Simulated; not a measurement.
A scan (energy against volume; even scaling of the relaxed cell, symmetry kept) gave these values. Computed with r2SCAN (plane waves to 500 eV, PAW, scalar-relativistic).

| Quantity | Result |
|---|---|
| Bulk modulus at fixed cell shape B₀ (third-order Birch-Murnaghan fit) | 10.5 GPa |
| Pressure derivative B₀′ (fit) | 7.2 |
| Equilibrium volume of the fit | 44.66 Å³/atom |

Task: Of these crystals, all scanned alike, which one is it?
A) SiC (wurtzite)
B) CsGeI₃ (space group R3m)
C) Hf₂Ge (space group I4/mcm)
D) MgV₂O₆ (space group C2/m)

Result: B, CsGeI₃ (space group R3m). The others have, for the bulk modulus at fixed cell shape: Hf2Ge 141 GPa, MgV2O6 86.8 GPa, SiC 228 GPa

All were relaxed with their symmetry unable to fall. Hf2Ge is run without spin polarisation. MgV2O6 is run without spin polarisation. Spin-orbit coupling is left out. The relaxation of CsGeI3 began in Cm and ended in this group. This structure of Hf2Ge comes from the Materials Project and wasn't matched to a measured cell, so whether it has been observed is unchecked. With the shape held, the modulus is that of even scaling; a crystal free to change shape is softer.

(A scan under strain: stresses follow from slopes of the energy per volume, elastic moduli from its curvatures.)
